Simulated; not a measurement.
LaPd₃:
```yaml
crystal:
  lattice:
    - [4.23053, 0.00000, 0.00000]
    - [0.00000, 4.23053, 0.00000]
    - [0.00000, 0.00000, 4.23053]
  atoms:
    - { symbol: La, position: [0.00000, 0.00000, 0.00000] }
    - { symbol: Pd, position: [0.50000, 0.00000, 0.50000] }
    - { symbol: Pd, position: [0.00000, 0.50000, 0.50000] }
    - { symbol: Pd, position: [0.50000, 0.50000, 0.00000] }
```

Relaxed with PBE. Special points in fractions of this cell's reciprocal vectors: Γ (0.000, 0.000, 0.000); X (0.000, 0.500, 0.000); M (0.500, 0.500, 0.000); R (0.500, 0.500, 0.500).

List the band energies nearest the Fermi level at these points for PBE with spin–orbit coupling in a plane-wave PAW code.

In eV from the Fermi level; about four levels below and three above (degenerate sets whole), none deeper than 8.9 eV; points with the same levels are listed once.

| k | below | above |
|---|---|---|
| Γ | -0.39 -0.39 -0.39 -0.39 | 2.53 2.53 2.53 2.53 |
| X | -1.15 -1.15 -0.43 -0.43 | 1.94 1.94 1.96 1.96 |
| M | -1.44 -1.44 -0.66 -0.66 | 1.87 1.87 1.97 1.97 |
| R | -0.67 -0.67 -0.67 -0.67 | 0.29 0.29 1.96 1.96 |

Space group Pm-3m (Cu3Au type). The workflow started from a Materials Project entry (that database holds measured and hypothetical structures alike); the Crystallography Open Database files this formula in space group No. 221, but the cells were not matched. Whether it is the stable phase at ambient conditions was not checked. The cell was relaxed with PBE under the symmetry of its start; of distortions, only those at the zone centre were tested. No spin polarisation was allowed.

Potentials: the later of the program's two PAW sets.
